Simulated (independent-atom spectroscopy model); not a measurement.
Calculated thin-foil intensities (RBEB ionisation, xraylib yields and rates) for an ideal detector. Only a fixed set of main lines is modelled (Kα, Kβ; from Sc Lℓ, Lη, Lα, Lβ1-4,6,15, Lγ1-3; from Gd Mα and Mβ, which are rough), and Siegbahn partners within 80 eV are merged at their weighted mean. Lines under 0.5 % are left out. Conditions: 60 keV beam, spectrum up to 20 keV.

Q: Every element of the compound shows at least one peak. Which elements are present, and in what ratio?

```
energy (keV)  relative intensity
       0.525               100.0
       0.884                 3.5
       0.907                 1.2
       1.012                61.5
       1.035                23.9
       1.107                 3.2
       2.347                93.3
       2.444                48.0
       8.631                41.8
       9.184                 2.1
       9.572                 5.7
      10.450                 4.1
      10.551                35.8
      12.142                0.52
      12.307                 1.7
      12.614                13.0
      12.620                 7.7
      12.794                 1.8
      14.765                 2.7
      15.216                0.51
```

In this model the signal per atom, relative to the largest, is 0.357 for the peak at 0.525, 0.659 for the peak at 1.012, 1.00 for the peak at 2.347.

A: ZnPbO₃. Assignments: 0.525 O Kα1,2, 0.884 Zn Lℓ, 0.907 Zn Lη, 1.012 Zn Lα1,2, 1.035 Zn Lβ1, 1.107 Zn Lβ3,4, 2.347 Pb Mα1,2, 2.444 Pb Mβ, 8.631 Zn Kα1,2, 9.184 Pb Lℓ, 9.572 Zn Kβ1,3, 10.450 Pb Lα2, 10.551 Pb Lα1, 12.142 Pb Lβ6, 12.307 Pb Lβ4, 12.614 Pb Lβ1, 12.620 Pb Lβ2,15, 12.794 Pb Lβ3, 14.765 Pb Lγ1, 15.216 Pb Lγ3. Intensity over signal per atom gives O 100.0/0.357 ≈ 280, Zn 61.5/0.659 ≈ 93, Pb 93.3/1.00 ≈ 93, in the ratio 3 : 1 : 1.
